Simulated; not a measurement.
In$_{2}$Pt (fluorite or antifluorite type, Fm-3m) at seven volumes, PBE (plane waves, PAW), scaled uniformly. One row is withheld.

| V (Å³/atom) | P (GPa) |
|---|---|
| 20.618 | 11.04 |
| 21.298 | 6.65 |
| 21.978 | 3.01 |
| 22.658 | 0.00 |
| 23.337 | -2.48 |
| 24.017 | ? |
| 24.697 | -6.09 |

Question: Fit the shown pressures and predict the withheld one.

Answer: P = (3/2)B₀(x^(7/2) − x^(5/2))[1 + (3/4)(B′ − 4)(x − 1)] with x = (V₀/V)^(2/3). Least squares on the six rows gives V₀ = 22.659 Å³/atom, B₀ = 90.1 GPa, B′ = 5.56. At V = 24.017, x = 0.9619 and P = -4.46 GPa. The run itself gave -4.48 GPa.

The workflow started from an entry of the Crystallography Open Database (COD). Its standing as an ambient phase is unchecked. The PBE relaxation kept the symmetry of its start; whether a distortion lowers the energy is not shown. The run is not spin-polarised. Spin–orbit coupling is left out wherever it is not named.

Potentials: the later of the program's two PAW sets.
